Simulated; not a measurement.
Input file for the program:

Input:
```yaml
crystal:
  lattice:
    - [2.0040545557, 1.1570414372, 21.8522376726]
    - [-2.0040545557, 1.1570414372, 21.8522376726]
    - [0.0, -2.3140828744, 21.8522376726]
  atoms:
    - { symbol: Sn, position: [0.9425066072, 0.9425066072, 0.9425066072] }
    - { symbol: Sn, position: [0.1904062795, 0.1904062795, 0.1904062795] }
    - { symbol: Sn, position: [0.4385932711, 0.4385932711, 0.4385932711] }
    - { symbol: Sn, position: [0.6874572043, 0.6874572043, 0.6874572043] }
    - { symbol: Te, position: [0.2496888675, 0.2496888675, 0.2496888675] }
    - { symbol: Te, position: [0.4976063666, 0.4976063666, 0.4976063666] }
    - { symbol: Te, position: [0.7457803529, 0.7457803529, 0.7457803529] }
    - { symbol: Se, position: [0.998361051, 0.998361051, 0.998361051] }
kpoints:
  mp_grid: { grid: [8, 8, 8] }
  band_path:
    path:
      - [[0.0, 0.0, 0.0], [0.5, 0.5, 0.5], [0.8314643099, 0.1685356901, 0.5]]  # Γ-T-H_2
      - [[0.5, -0.1685356901, 0.1685356901], [0.5, 0.0, 0.0], [0.0, 0.0, 0.0], [0.334267845, -0.334267845, 0.0]]  # H_0-L-Γ-S_0
      - [[0.665732155, 0.0, 0.334267845], [0.5, 0.0, 0.5], [0.0, 0.0, 0.0]]  # S_2-F-Γ
      - [VBM, CBM]
    npoints: 16
basis: { xc_grid: 2 }
hamiltonian:
  xc: lda
  pseudopotentials: { kind: paw }
scf:
  n_extra_bands: 16
  convergence: { dr2_threshold: 0.0000000001 }
  occupations: { method: fixed }
checkpoint: { write: static.run }
output:
  forces: true
  stress: true
  eigenvalues: true
  cutoff_correction: 700 eV
  dos:
    e_range: [-15.0, 12.0]
    de: 0.05
    nscf_kmesh: { grid: [12, 12, 12] }
    projected: { site_lists: { cell: [Se, Sn, Te] } }
```

Output (shortened):

```
basis.fft_grid_basis auto: the FFT boxes are laid along the combinations [[1, 0, -1], [0, 1, -1], [0, 0, 1]] of the cell's own vectors, 4.008, 4.008 and 21.974 …
Pseudopotential: Sn, paw, valence charge 14
Pseudopotential: Te, paw, valence charge 16
Pseudopotential: Se, paw, valence charge 16
Functional definition: SPW92
Crystal: 8 atoms, lattice volume = 304.022 Å³
Basis set: ecut = 420 eV, 5977 PW (Γ), FFT grids on a1−a3, a2−a3, a3, exchange–correlation on 54×54×300 points (8 copies of the dense FFT grid, shifted against one another)
Bands: 76, of which v1, the nominal top of the filled ones, is band 60 counted from 1 (59 counted from 0)
Symmetry: 6 space group operations
Space group: R3m (ITA 160), of the structure as read, at distance tolerance 6.7e-5 Å
k-points: 65 of 512 (time reversal used)
SCF iter   1: F=—  HF=-49383.673514 eV  |F-HF|=—  |Δ(HF+E_count)|=         —  Δρ=4.86e-3  dr2=5.48e-2  ethr=1.77e-3  ⟨swp⟩=5.0  Hψ=16583  notcnv=0  defer=863
preconditioner: auto → Resta (q_TF=auto, 2.337 Å⁻¹)
SCF iter   2: F=—  HF=-49383.656562 eV  |F-HF|=—  |Δ(HF+E_count)|=   1.70e-2  Δρ=2.36e-3  dr2=1.44e-2  ethr=4.56e-5  ⟨swp⟩=2.6  Hψ=8486  notcnv=0  defer=910
SCF iter   3: F=—  HF=-49383.654468 eV  |F-HF|=—  |Δ(HF+E_count)|=   2.09e-3  Δρ=1.00e-3  dr2=5.26e-3  ethr=1.20e-5  ⟨swp⟩=2.5  Hψ=6830  notcnv=0  defer=910
SCF iter   4: F=—  HF=-49383.653868 eV  |F-HF|=—  |Δ(HF+E_count)|=   6.00e-4  Δρ=2.45e-4  dr2=4.16e-4  ethr=4.38e-6  ⟨swp⟩=2.0  Hψ=5086  notcnv=0  defer=910
SCF iter   5: F=—  HF=-49383.653878 eV  |F-HF|=—  |Δ(HF+E_count)|=   1.02e-5  Δρ=1.16e-4  dr2=3.10e-4  ethr=3.47e-7  ⟨swp⟩=2.0  Hψ=5425  notcnv=0  defer=885
SCF iter   6: F=—  HF=-49383.653853 eV  |F-HF|=—  |Δ(HF+E_count)|=   2.51e-5  Δρ=3.63e-5  dr2=9.91e-6  ethr=2.58e-7  ⟨swp⟩=2.0  Hψ=4878  notcnv=0  defer=772
SCF iter   7: F=—  HF=-49383.653874 eV  |F-HF|=—  |Δ(HF+E_count)|=   2.16e-5  Δρ=2.03e-5  dr2=8.85e-6  ethr=8.26e-9  ⟨swp⟩=2.1  Hψ=6789  notcnv=0  defer=760
SCF iter   8: F=—  HF=-49383.653874 eV  |F-HF|=—  |Δ(HF+E_count)|=   2.94e-7  Δρ=9.07e-6  dr2=1.49e-6  ethr=7.37e-9  ⟨swp⟩=2.0  Hψ=4848  notcnv=0  defer=760
SCF iter  13: F=-49383.653874 eV  HF=-49383.653874 eV  |F-HF|=1.46e-11  |Δ(HF+E_count)|=  1.46e-10  Δρ=9.72e-8  dr2=4.47e-11  ethr=1.00e-12  ⟨swp⟩=13.8  Hψ=31439  notcnv=0
SCF 1 converged in 13 iterations: F = -49383.653874 eV  dr2 = 4.47e-11
NSCF: frozen V_eff on 32 k-points
NSCF: frozen V_eff on 32 k-points
NSCF: frozen V_eff on 32 k-points
NSCF: frozen V_eff on 32 k-points
NSCF: frozen V_eff on 32 k-points
NSCF: frozen V_eff on 6 k-points
NSCF: frozen V_eff on 1 k-points
NSCF: frozen V_eff on 17 k-points
NSCF: frozen V_eff on 11 k-points
NSCF: frozen V_eff on 16 k-points
NSCF: frozen V_eff on 18 k-points
NSCF: frozen V_eff on 6 k-points
NSCF: frozen V_eff on 17 k-points
NSCF: frozen V_eff on 4 k-points
NSCF: frozen V_eff on 4 k-points
NSCF: frozen V_eff on 10 k-points
NSCF: frozen V_eff on 13 k-points
NSCF: frozen V_eff on 4 k-points
NSCF: frozen V_eff on 4 k-points
NSCF: frozen V_eff on 132 k-points
NSCF: frozen V_eff on 189 k-points
SCF converged after 13 iterations
Free energy (F): -49383.653874 eV
Harris-Foulkes:  -49383.653874 eV  (|F-HF|=1.46e-11)
Internal energy: -49383.653874 eV  (E = F + TS)
E sigma→0 (E₀):  -49383.653874 eV
Estimated correction to a cutoff of 700 eV: -0.010439 eV
Fermi energy:    6.320039 eV
--- Per-component energies (eV) ---
  E_band       = -1892.821726
  E_kinetic    = 1412.851532
  E_local      = -12959.251704  (includes V_loc(G=0)·N_el)
  E_nonlocal   = -1616.025573
  E_hartree    = 7208.671758
  E_xc         = -1991.584645
  E_vxc        = -806.985276  (∫ρ·V_xc dr)
  E_paw        = -31327.902233  (= ΣΔE_a)
  E_vpaw       = -2340.752878  (= ΣTr[D̂ρ^β])
  E_aug_tail   = -0.001175  (compensation charges beyond the density's cutoff)
  E_ewald      = -10116.364773
  E_core_change = 5.952939  (= ΣΔE_core)
  E_smearing   =  0.000000  (= −TS)
  E_closure    =  0.000000  (closes the sum)
  Σ components = -49383.653874   (vs F -49383.653874, Δ=0.00e0)
  [band-id]    e_kinetic+e_local+e_nonlocal+2·e_hartree+e_vxc+e_vpaw+e_augmentation_tail = -1892.821558   (vs E_band -1892.821726, Δ=1.67e-4)
--- Forces (eV/Å), atoms counted from 1 ---
  atom   1  Sn     0.00000000     0.00000000    -0.00030886
  atom   2  Sn     0.00000000     0.00000000    -0.00033355
  atom   3  Sn     0.00000000     0.00000000    -0.00007819
  atom   4  Sn     0.00000000     0.00000000    -0.00021584
  atom   5  Te     0.00000000     0.00000000     0.00024295
  atom   6  Te     0.00000000     0.00000000     0.00033268
  atom   7  Te     0.00000000     0.00000000     0.00013116
  atom   8  Se     0.00000000     0.00000000     0.00023006
  max |Σ_I F_I| component: 4.12e-7 eV/Å
--- Stress (GPa, compression-positive) ---
        0.000308       0.000000       0.000000
        0.000000       0.000308       0.000000
        0.000000       0.000000      -0.001204
  P = ⅓ Tr σ = -0.0002 GPa (-0.002 kbar)
--- Band table (eV; the first three rows and the last of 65) ---
  k-point 0: bands = ["-41.7281", "-41.7281", "-41.7065", "-41.7065", "-41.6977", "-30.5002", "-30.5002", "-30.4942", "-30.4905", "-30.4905", "-30.3962", "-30.3962", "-30.3882", "-30.3873", "-30.3873", "-30.2716", "-30.2716", "-30.2629", "-30.2628", …
  k-point 1: bands = ["-41.7281", "-41.7281", "-41.7065", "-41.7065", "-41.6977", "-30.5003", "-30.5001", "-30.4939", "-30.4905", "-30.4901", "-30.3963", "-30.3960", "-30.3879", "-30.3873", "-30.3870", "-30.2716", "-30.2713", "-30.2630", "-30.2625", …
  k-point 2: bands = ["-41.7281", "-41.7280", "-41.7066", "-41.7065", "-41.6976", "-30.5007", "-30.4998", "-30.4933", "-30.4904", "-30.4889", "-30.3966", "-30.3955", "-30.3880", "-30.3866", "-30.3861", "-30.2719", "-30.2707", "-30.2633", "-30.2616", …
  k-point 64: bands = ["-41.7281", "-41.7281", "-41.7065", "-41.7065", "-41.6977", "-30.5002", "-30.5002", "-30.4942", "-30.4905", "-30.4905", "-30.3962", "-30.3962", "-30.3882", "-30.3873", "-30.3873", "-30.2716", "-30.2716", "-30.2629", "-30.2628", …
```

Cost: around 19 core-minutes (rough) on shared cores.

The workflow started from a Materials Project entry (that database holds measured and hypothetical structures alike); the Crystallography Open Database copy checked does not list it. Its standing as an ambient phase is unchecked. The cell was relaxed with LDA under the symmetry of its start; whether a distortion lowers the energy is not shown. A crystal of weakly bound layers computed without a dispersion correction: the cell and the soft elastic constants depend strongly on that. Spin–orbit coupling is left out wherever it is not named.

Potentials: the later of the program's two PAW sets.

The program is a plane-wave DFT code.
